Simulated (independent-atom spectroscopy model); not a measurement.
**Ion backscattering of Zn₃CuW₄O₁₆**

Material: Zn₃CuW₄O₁₆, density 7.512 g/cm³ (from a DFT-relaxed cell). Simulated ion backscattering from a thin film (Rutherford cross sections with L'Ecuyer screening, mean atomic weights, no energy loss or resonances); ideal resolution, and atoms about as light as the ion give no peak.

Input settings:

```yaml
task: "rbs"
elements: ["Zn", "Cu", "W", "O"]
counts: [3, 1, 4, 16]
density: 7.512   # g/cm^3
ion: "He"
ion_energy: 2.0   # MeV
scattering_angle: 160   # deg
```

Conditions: 2 MeV ⁴He ions, scattering angle 160°.

```
energy (keV)  assignment  relative intensity  kinematic factor  cross section (b/sr)
         742           O                 4.2            0.3708                0.0780
        1566          Cu                 3.9            0.7830                  1.14
        1577          Zn                12.4            0.7884                  1.23
        1838           W               100.0            0.9190                  7.42
```

Task: How do the shares of the listed intensity compare with the atomic fractions?

Result: W: 83.0 % of the intensity, 16.7 % of the atoms; Zn: 10.3 % of the intensity, 12.5 % of the atoms; O: 3.5 % of the intensity, 66.7 % of the atoms; Cu: 3.2 % of the intensity, 4.2 % of the atoms. The Rutherford cross section grows roughly as Z².
